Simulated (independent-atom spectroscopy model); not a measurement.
Calculated for a thin film: kinematic factor at the mean atomic weight, Rutherford cross section in the laboratory frame with L'Ecuyer screening, area = atoms × cross section. Energy loss, isotope splitting and nuclear resonances are left out, resolution is ideal, and atoms about as light as the ion give no peak. Conditions: 2 MeV ⁴He ions, scattering angle 165°.

Question: Which composition gives this spectrum?

| energy (keV) | relative intensity |
| --- | --- |
| 1697 | 87.6 |
| 1845 | 100.0 |

In this model the signal per atom, relative to the largest, is 0.292 for the peak at 1697, 1.00 for the peak at 1845.

A. Mo₃Pt
B. MoPt
C. Mo₂Pt
D. MoPt₂

Answer: A. Assignments: 1697 Mo, 1845 Pt. Intensity over signal per atom gives Mo 87.6/0.292 ≈ 300, Pt 100.0/1.00 ≈ 100, in the ratio 3 : 1.
